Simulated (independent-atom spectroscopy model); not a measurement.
**X-ray reflectivity of CaF₂ / SrTiO₃ / GaN / SiC**

Calculated: specular X-ray reflectivity by Parratt recursion with Névot-Croce roughness and Henke factors; no beam divergence or background; θ is the grazing angle of incidence, not 2θ. Photon energy 10000 eV; layers from the top.

```csv
layer,density (g/cm³),thickness (nm),roughness of its top (nm)
CaF₂,3.06,3.59,0.66
SrTiO₃,4.82,7.86,0.51
GaN,5.85,2.87,0.94
SiC,3.21,substrate,0.5
```

(θ (°), log₁₀ R): (0.100, -0.01), (0.150, -0.02), (0.200, -0.04), (0.250, -0.37), (0.300, -1.15), (0.350, -2.88), (0.400, -2.29), (0.450, -2.33), (0.500, -2.93), (0.550, -3.91), (0.600, -3.15), (0.650, -3.07), (0.700, -3.43), (0.750, -4.54), (0.800, -3.96), (0.850, -3.53), (0.900, -3.53), (0.950, -3.83), (1.000, -4.46), (1.050, -4.62), (1.100, -4.28), (1.150, -4.26), (1.200, -4.54), (1.250, -5.23), (1.300, -6.45), (1.350, -5.44), (1.400, -5.35), (1.450, -5.64), (1.500, -6.06), (1.550, -5.90), (1.600, -5.81), (1.650, -6.09), (1.700, -7.23), (1.750, -6.70), (1.800, -6.08), (1.850, -5.97), (1.900, -6.16), (1.950, -6.71), (2.000, -7.96), (2.050, -6.98), (2.100, -6.68), (2.150, -6.72), (2.200, -7.03), (2.250, -7.68), (2.300, -8.81), (2.350, -8.07), (2.400, -7.81), (2.450, -7.79), (2.500, -7.86), (2.550, -8.02), (2.600, -8.36)

The reflectivity stays below one half from 0.25° on. Away from its ends the grid shows 9 minima deeper than 0.02 in log₁₀ R, and log₁₀ R is -8.4 at 2.6°.
